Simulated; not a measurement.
A scan (energy over volume and axial ratio; atoms clamped) gave these values. These are PBE (plane waves to 420 eV, PAW, scalar-relativistic) values and carry that method's errors.

The shear modulus C′ = (C11 − C12)/2 (fit, atoms clamped) is 82 GPa.

Of these crystals, all scanned alike, which one is it?
A) BP (zinc blende)
B) TiC (rock salt)
C) Mg₂Si (antifluorite type, space group Fm-3m)
D) TiPbO₃ (cubic perovskite)

D, TiPbO₃ (cubic perovskite). The others have, for the shear modulus C′ = (C11 − C12)/2: BP 133 GPa, Mg2Si 46 GPa, TiC 194 GPa

All were relaxed with their symmetry unable to fall. Spin-orbit coupling is left out. This is a high-temperature form of TiPbO3. TiC is run without spin polarisation. TiPbO3 is run without spin polarisation.

(Under strain, the slope of the energy per volume gives the stress and its curvature an elastic modulus.)
